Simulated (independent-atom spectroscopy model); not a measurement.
# Microprobe k-ratios of K₂SnH₁₂N₆

Material: K₂SnH₁₂N₆, density 1.958 g/cm³ (from a DFT-relaxed cell). k-ratios are calculated against notional pure-element standards by Monte Carlo with 8000 tracks; absorption is included, secondary fluorescence is not, and H to Be give no line. Absorption of lines under 1 keV comes from tables that are poor there, so their k-ratios are uncertain by tens of per cent; lines near an edge of the matrix are ill-defined too.

Input settings:

```yaml
task: "epma"
elements: ["K", "Sn", "H", "N"]
counts: [2, 1, 12, 6]
density: 1.958   # g/cm^3
beam_energy: 25.0   # keV
take_off_angle: 40   # deg
```

Beam 25 keV at normal incidence, take-off angle 40°.

```
 line  mass share (%)  k-ratio  k / mass fraction  escaping fraction  mean depth (nm)
 K Kα            26.7    0.244               0.91               0.87             1800
Sn Lα            40.5    0.364               0.90               0.88             1800
 N Kα            28.7   0.0547               0.19               0.05             1900
```

Run: 0.87 s of CPU time on 1 thread of Intel(R) Xeon(R) Processor @ 2.60GHz (shared host), peak memory 0.87 GiB. The time includes the standards where they had not yet been cached.
